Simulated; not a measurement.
Input and command of a plane-wave DFT calculation:

```yaml
crystal:
  lattice:
    - [4.7787242215, 0.0, 0.0]
    - [-2.3893621108, 4.1384965735, 0.0]
    - [0.0, 0.0, 5.814166999]
  atoms:
    - { symbol: Sc, position: [0.0, 0.0, 0.0] }
    - { symbol: Sc, position: [0.3333333333, 0.6666666667, 0.3511894952] }
    - { symbol: Sc, position: [0.6666666667, 0.3333333333, 0.6488105048] }
    - { symbol: Cu, position: [0.3333333333, 0.6666666667, 0.8401750527] }
    - { symbol: Cu, position: [0.6666666667, 0.3333333333, 0.1598249473] }
basis:
  ecutwfc: 420
kpoints:
  mp_grid: { grid: [6, 6, 4] }
hamiltonian:
  xc: pbe
scf:
  occupations: { method: gaussian, width: 0.1 }
output:
  forces: true
  stress: true
  eigenvalues: true
```

```bash
dft run input.yaml --threads 1 --pin off --max-ram 2560MiB --backend cpu --events-out ev --progress --plain --runs-dir out
```

Processor: AMD EPYC 9R45 96-Core Processor (Zen 5), 1 thread, on a host shared with other jobs.

Estimate time, memory and problem size.

About 2.2 s on 1 thread of AMD EPYC 9R45 96-Core Processor (Zen 5), on a shared host, peak memory 0.48 GiB. It solves 43 bands at 24 k points (the mesh reduced by the symmetry that the task leaves, which can be less than the crystal's) with about 2221 plane waves, in 8 SCF iterations.
